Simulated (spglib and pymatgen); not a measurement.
The cell below is in an arbitrary setting: basis, origin, orientation and order of atoms are not standard.

```cif
data_Co4Ge4Lu2
_chemical_formula_sum 'Co4 Ge4 Lu2'
_space_group_name_H-M_alt 'P 1'
_space_group_IT_number 1
_cell_length_a 5.68102
_cell_length_b 7.89964
_cell_length_c 15.17255
_cell_angle_alpha 46.991
_cell_angle_beta 30.558
_cell_angle_gamma 27.502
loop_
_space_group_symop_operation_xyz
  'x, y, z'
loop_
_atom_site_label
_atom_site_type_symbol
_atom_site_fract_x
_atom_site_fract_y
_atom_site_fract_z
_atom_site_occupancy
Co1 Co 0.64066 0.91059 0.25266 1
Co2 Co 0.14066 0.16059 0.00266 1
Co3 Co 0.64066 0.41059 0.75266 1
Co4 Co 0.14066 0.66059 0.50266 1
Ge1 Ge 0.01672 0.47256 0.19069 1
Ge2 Ge 0.76460 0.09862 0.56463 1
Ge3 Ge 0.01672 0.97256 0.69069 1
Ge4 Ge 0.76460 0.59862 0.06463 1
Lu1 Lu 0.39066 0.28559 0.37766 1
Lu2 Lu 0.39066 0.78559 0.87766 1
```

**Question.** What is the symmetry of this crystal? Give space group, standard cell and sites.

**Answer.** Tetragonal, point group 4/mmm, Pearson symbol tI10; the primitive cell holds 5 atoms. Sites, in one of the equivalent choices of origin:

Space group I4/mmm (No. 139); a = 3.8814 Å, b = 3.8814 Å, c = 9.9482 Å, α = 90.00°, β = 90.00°, γ = 90.00°

```tsv
atom	site	symmetry	x	y	z
Lu	2a	4/mmm	0.0000	0.0000	0.0000
Co	4d	-4m2	0.0000	0.5000	0.2500
Ge	4e	4mm	0.0000	0.0000	0.3739
```

The structure is the DFT-relaxed one (GGA, GGA+U or r2SCAN) of Materials Project entry mp-571552. (spglib and pymatgen; tolerance 0.01 Å.)
